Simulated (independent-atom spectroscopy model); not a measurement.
## X-ray reflectivity of Al₂O₃ / SiC

Model calculation of the specular X-ray reflectivity by Parratt recursion with Névot-Croce roughness and Henke factors; no beam divergence or background; θ is the grazing angle of incidence, not 2θ. Photon energy 8047.8 eV; layers from the top.

| layer | density (g/cm³) | thickness (nm) | roughness of its top (nm) |
| --- | --- | --- | --- |
| Al₂O₃ | 3.89 | 3.24 | 0.75 |
| SiC | 3.21 | substrate | 0.16 |

| θ (°) | log₁₀ R |
| --- | --- |
| 0.1 | 0.00 |
| 0.15 | -0.01 |
| 0.2 | -0.01 |
| 0.25 | -0.04 |
| 0.3 | -0.87 |
| 0.35 | -1.30 |
| 0.4 | -1.59 |
| 0.45 | -1.84 |
| 0.5 | -2.05 |
| 0.55 | -2.23 |
| 0.6 | -2.41 |
| 0.65 | -2.58 |
| 0.7 | -2.74 |
| 0.75 | -2.90 |
| 0.8 | -3.06 |
| 0.85 | -3.22 |
| 0.9 | -3.39 |
| 0.95 | -3.56 |
| 1 | -3.74 |
| 1.05 | -3.92 |
| 1.1 | -4.11 |
| 1.15 | -4.32 |
| 1.2 | -4.54 |
| 1.25 | -4.77 |
| 1.3 | -5.00 |
| 1.35 | -5.24 |
| 1.4 | -5.43 |
| 1.45 | -5.56 |
| 1.5 | -5.60 |
| 1.55 | -5.60 |
| 1.6 | -5.58 |
| 1.65 | -5.56 |
| 1.7 | -5.55 |
| 1.75 | -5.56 |
| 1.8 | -5.58 |
| 1.85 | -5.62 |
| 1.9 | -5.66 |
| 1.95 | -5.72 |
| 2 | -5.79 |
| 2.05 | -5.87 |
| 2.1 | -5.96 |
| 2.15 | -6.06 |
| 2.2 | -6.16 |
| 2.25 | -6.27 |
| 2.3 | -6.38 |
| 2.35 | -6.48 |
| 2.4 | -6.59 |
| 2.45 | -6.69 |
| 2.5 | -6.77 |
| 2.55 | -6.84 |
| 2.6 | -6.90 |
| 2.65 | -6.94 |
| 2.7 | -6.97 |
| 2.75 | -6.99 |
| 2.8 | -7.01 |
| 2.85 | -7.03 |
| 2.9 | -7.05 |
| 2.95 | -7.07 |
| 3 | -7.10 |
| 3.05 | -7.12 |

The reflectivity stays below one half from 0.3° on. Away from its ends the grid shows 1 minimum deeper than 0.02 in log₁₀ R, and log₁₀ R is -7.1 at 3.05°.
